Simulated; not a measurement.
WO3:
```
WO3
1.0
    3.79963     0.00000     0.00000
    0.00000     3.79963     0.00000
    0.00000     0.00000     3.79963
W O
1 3
Cartesian
  0.00000   0.00000   0.00000
  0.00000   0.00000   1.89982
  1.89982   0.00000   0.00000
  0.00000   1.89982   0.00000
```

Cartesian axes are those of the cell as given.

### Question
Give the high-frequency dielectric tensor and the Born effective charge tensors of the independent atoms from DFPT, plane-wave PAW PBEsol.

### Answer

ε∞:
```
9.20  0.00  0.00
0.00  9.20  0.00
0.00  0.00  9.20
```
Z* of atom 1 (W), rows: field, columns: displacement, in e:
```
13.22   0.00   0.00
 0.00  13.22   0.00
 0.00   0.00  13.22
```
Z* of atom 2 (O), rows: field, columns: displacement, in e:
```
-1.75   0.00   0.00
 0.00  -1.75   0.00
 0.00   0.00  -9.72
```

Space group Pm-3m (ReO3 type). The first step of the workflow began from a Materials Project structure, measured or hypothetical; the Crystallography Open Database copy checked does not list it. COD files the formula under space group No. 2, 14, 62, 129, 130, 191. Its standing as an ambient phase is unchecked. Symmetry was held in the PBEsol relaxation. At this level the phase is dynamically unstable (imaginary phonons). The run is not spin-polarised. No Hubbard U is applied. Spin–orbit coupling is left out wherever it is not named.

Potentials: the earlier of the program's two PAW sets. The files were generated under PBE; for other functionals the program regenerates the frozen cores, and for LDA and PBEsol the local potential too.
